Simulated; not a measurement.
# Settings compared: BaSn₂S₂

input.yaml:

```yaml
crystal:
  lattice:
    - [0.0, 4.882975, 0.0]
    - [4.882975, 0.0, 0.0]
    - [2.441488, 2.441488, -5.761099]
  atoms:
    - { symbol: Ba, position: [0.0, 0.0, 0.0] }
    - { symbol: S, position: [0.75, 0.25, 0.5] }
    - { symbol: S, position: [0.25, 0.75, 0.5] }
    - { symbol: Sn, position: [0.376, 0.376, 0.248] }
    - { symbol: Sn, position: [0.624, 0.624, 0.752] }
  symmetry: { tolerance: 0.0003 }
kpoints:
  mp_grid: { grid: [4, 4, 4], shift: [0, 0, 0] }
magnetization:
  spin_polarized: false
scf:
  occupations: { method: fermi_dirac, width: 0.1144 }
hamiltonian:
  pseudopotentials: { kind: paw }
  xc: r2scan
basis:
  ecutwfc: 500
output:
  forces: true
  stress: true
  eigenvalues: true
```

Launch command:

```bash
dft run input.yaml --threads 1 --pin off --max-ram 2560MiB --backend cpu --events-out ev --progress --plain --runs-dir out
```

Origin of the cell: a known structure type with other elements, at an estimated volume, so it need not be a known compound.

Output of this run (shortened):

```
Pseudopotentials: kind: paw
Pseudopotential: Ba, paw, valence charge 10, recommended cutoff 500 eV (meta_gga), Ba.paw
Pseudopotential: S, paw, valence charge 6, recommended cutoff 500 eV (meta_gga), S.paw
Pseudopotential: Sn, paw, valence charge 14, recommended cutoff 500 eV (meta_gga), Sn.paw
Functional definition: r2SCAN
  exchange = r2scan_x(k0 = k0, k1 = k1, a1 = a1)
  correlation = r2scan_c
Crystal: 5 atoms, lattice volume = 137.364 Å³
Basis set: ecut = 500 eV, 3453 PW (Γ), exchange–correlation on 144×144×200 points (64 copies of the dense FFT grid, shifted against one another)
Bands: 30, of which v1, the nominal top of the filled ones, is band 25 counted from 1 (24 counted from 0)
Symmetry: 16 space group operations
[… 11 lines left out …]
Initial density: superposition of atomic densities (neutral atoms: chi_scale 0, normalization atom), corrected by the library's trained network
Functional: x = r2scan, c = r2scan; τ floored in thin density (d = 2e-4 eV/Å³)
SCF iter   1: F=—  HF=-19855.747354 eV  Δρ=5.34e-3  dr2=4.63e-2  dr2_τ=5.47e-3
SCF iter   2: F=—  HF=-19855.820158 eV  Δρ=2.97e-3  dr2=2.01e-2  dr2_τ=2.94e-4
SCF iter   3: F=—  HF=-19855.816587 eV  Δρ=9.35e-4  dr2=3.10e-3  dr2_τ=9.90e-5
SCF iter   4: F=—  HF=-19855.815903 eV  Δρ=3.48e-4  dr2=3.70e-4  dr2_τ=3.69e-6
SCF iter   5: F=—  HF=-19855.815897 eV  Δρ=9.29e-5  dr2=1.88e-5  dr2_τ=5.00e-7
SCF iter   6: F=—  HF=-19855.815905 eV  Δρ=2.62e-5  dr2=1.01e-6  dr2_τ=8.20e-8
SCF iter   7: F=—  HF=-19855.815905 eV  Δρ=9.06e-6  dr2=1.47e-7  dr2_τ=4.85e-9
SCF iter   8: F=-19855.815906 eV  HF=-19855.815906 eV  Δρ=2.25e-6  dr2=1.74e-8  dr2_τ=3.68e-10
SCF 1 converged in 8 iterations: F = -19855.815906 eV  dr2 = 1.74e-8
SCF converged after 8 iterations
Free energy (F): -19855.815906 eV
Harris-Foulkes:  -19855.815906 eV  (|F-HF|=2.35e-9)
Internal energy: -19855.670937 eV  (E = F + TS)
E sigma→0 (E₀):  -19855.743421 eV
Entropy (-TS):   -0.144969 eV (-28.994 meV/atom)
Fermi energy:    9.252700 eV
--- Per-component energies (eV) ---
  E_band       = -259.685770
  E_kinetic    = 753.003281
  E_local      = -2594.239997  (includes V_loc(G=0)·N_el)
  E_nonlocal   = 46.699002
  E_hartree    = 1409.470573
  E_xc         = -1090.997671
  E_vxc        = -546.645797  (∫ρ·V_xc dr)
  E_paw        = -14785.150018  (= ΣΔE_a)
  E_vpaw       = -766.940889  (= ΣTr[D̂ρ^β])
  E_aug_tail   = 0.000000  (compensation charges beyond the density's cutoff)
  E_vtau       = 29.497987  (kinetic-family band-sum trace: ∫τ·v_τ [+ j·A + Jᵃ·Aᵃ] dr)
  E_ewald      = -3595.777630
  E_core_change = 1.321522  (= ΣΔE_core)
  E_smearing   = -0.144969  (= −TS)
  Σ components = -19855.815906   (vs F -19855.815906, Δ=0.00e0)
--- Forces (eV/Å), atoms counted from 1 ---
  atom   1  Ba    -0.000000     0.000000     0.000000
  atom   2  S      0.000000    -0.000000     0.000000
  atom   3  S     -0.000000     0.000000    -0.000000
  atom   4  Sn     0.000000     0.000000    -1.450055
  atom   5  Sn    -0.000000    -0.000000     1.450055
  max |Σ_I F_I| component: 0.00e0 eV/Å
--- Stress (GPa, compression-positive) ---
        2.941072      -0.000000       0.000000
       -0.000000       2.941072       0.000000
        0.000000       0.000000      -1.026154
  P = ⅓ Tr σ = 1.6187 GPa (16.187 kbar)
```

The same input was run again with these changes:

1. `hamiltonian.pseudopotentials` { kind: paw } → { kind: paw, source: jth }
2. `hamiltonian.xc` r2scan → lda
3. `basis.ecutwfc` 500 → "350 eV"; `hamiltonian.pseudopotentials` { kind: paw } → { kind: nc }; `scf.lower_state_search` default → "off"
4. `scf.n_extra_bands` default → 0; `scf.occupations` { method: fermi_dirac, width: 0.1144 } → { method: fermi_dirac, width: 0.3 }; `scf.max_iter` default → 80

```csv
run,end,SCF iterations,P (GPa),max force component (eV/Å),moment (μB),ΔE(σ→0) (meV/atom)
base,converged,8,1.62,1.450,–,0
1,converged,9,1.84,1.466,–,–
2,converged,7,-1.67,1.503,–,–
3,converged,9,0.74,0.967,–,–
4,input refused,0,–,–,–,–
```

Energies are compared only where functional, datasets, charge and starting cell are the same.

Not properties of the system: run 3 (too coarse or loose: `basis.ecutwfc` = "350 eV").

Caveats of the base run: the k mesh is coarse if the cell is a metal.

Run 1: the cutoff lies below the datasets' advice.
Run 3: the cutoff lies below the datasets' advice.

The base run took 6 s on 1 thread of Intel(R) Xeon(R) 6975P-C (Granite Rapids) (shared host), peak memory 0.72 GiB, from the program's own first density.
